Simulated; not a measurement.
KCd4P3:
```yaml
crystal:
  lattice:
    - [2.16304, 1.24883, 11.72388]
    - [-2.16304, 1.24883, 11.72388]
    - [0.00000, -2.49767, 11.72388]
  atoms:
    - { symbol: K, position: [0.50000, 0.50000, 0.50000] }
    - { symbol: Cd, position: [0.08984, 0.08984, 0.08984] }
    - { symbol: Cd, position: [0.91016, 0.91016, 0.91016] }
    - { symbol: Cd, position: [0.30197, 0.30197, 0.30197] }
    - { symbol: Cd, position: [0.69803, 0.69803, 0.69803] }
    - { symbol: P, position: [0.22910, 0.22910, 0.22910] }
    - { symbol: P, position: [0.77090, 0.77090, 0.77090] }
    - { symbol: P, position: [0.00000, 0.00000, 0.00000] }
```

Relaxed with PBEsol. Special points in fractions of this cell's reciprocal vectors: Γ (0.000, 0.000, 0.000); T (0.500, 0.500, 0.500); H2 (0.826, 0.174, 0.500); H0 (0.500, -0.174, 0.174); L (0.500, 0.000, 0.000); S0 (0.337, -0.337, 0.000); S2 (0.663, 0.000, 0.337); F (0.500, 0.000, 0.500).

List the band energies nearest the Fermi level at these points for PBEsol in a plane-wave PAW code.

In eV from the Fermi level; about four levels below and three above (degenerate sets whole), none deeper than 8.9 eV; points with the same levels are listed once.

| k | below | above |
|---|---|---|
| Γ | -0.38 -0.38 -0.11 0.00 0.00 | 0.70 1.22 3.05 |
| T | -0.25 -0.25 -0.13 -0.13 | 0.11 1.09 1.21 |
| H2 | -2.77 -2.02 -1.75 -1.73 | 1.75 2.10 2.33 |
| L | -2.46 -1.59 -1.28 -1.15 | 0.60 1.48 2.00 |
| S0 | -2.78 -1.99 -1.78 -1.72 | 1.75 2.20 2.23 |
| F | -2.45 -1.66 -1.09 -1.03 | 0.47 1.46 1.98 |

Space group R-3m. The workflow started from an entry of the Crystallography Open Database (COD, 200 K). Whether it is the stable phase at ambient conditions was not checked. The PBEsol relaxation kept the symmetry of its start; its stability against distortions is not shown here. The Fermi level of a semimetal is unsure by some 0.05 eV on such meshes. Spin–orbit coupling is left out wherever it is not named.

Potentials: the later of the program's two PAW sets.
